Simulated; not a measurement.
A: Nb (bcc, W type), a = 3.303 Å, b = 3.303 Å, c = 3.303 Å, α = 90.00°, β = 90.00°, γ = 90.00°
B: hypothetical YSi (rock salt), a = 5.834 Å, b = 5.834 Å, c = 5.834 Å, α = 90.00°, β = 90.00°, γ = 90.00°
C: Eu (bcc, W type), a = 4.447 Å, b = 4.447 Å, c = 4.447 Å, α = 90.00°, β = 90.00°, γ = 90.00°
D: HfN (rock salt), a = 4.5255 Å, b = 4.5255 Å, c = 4.5255 Å, α = 90.00°, β = 90.00°, γ = 90.00°
E: SrO (rock salt), a = b = c = 5.1599 Å, α = β = γ = 90.00°

Scan: energy against volume (even scaling of the relaxed cell, symmetry kept). All come from one method, each on a k mesh of its own. All were relaxed with their symmetry unable to fall. HfN is run without spin polarisation. Nb is run without spin polarisation. Relaxed Eu ends ferromagnetic. Spin-orbit coupling is left out. The relaxed volume of Eu is well below the measured one. YSi is run without spin polarisation. YSi was placed on the rocksalt prototype; in this space group it isn't among the measured cells at hand, so it is a hypothetical phase, unless it forms under other conditions. Other magnetic orders were not checked, so this need not be the ground state. (This holds for the magnetic or f-shell members.) The f-shell state is unchecked: a lower one may exist. (This holds for the magnetic or f-shell members.)

**Question.** Rank these by bulk modulus (fitted) (lowest first), as r2SCAN (plane waves to 500 eV, PAW, scalar-relativistic) gives it.

**Answer.** C (14.3 GPa), B (68.1 GPa), E (93.6 GPa), A (174 GPa), D (282 GPa)

(A scan under strain: stresses follow from slopes of the energy per volume, elastic moduli from its curvatures.)
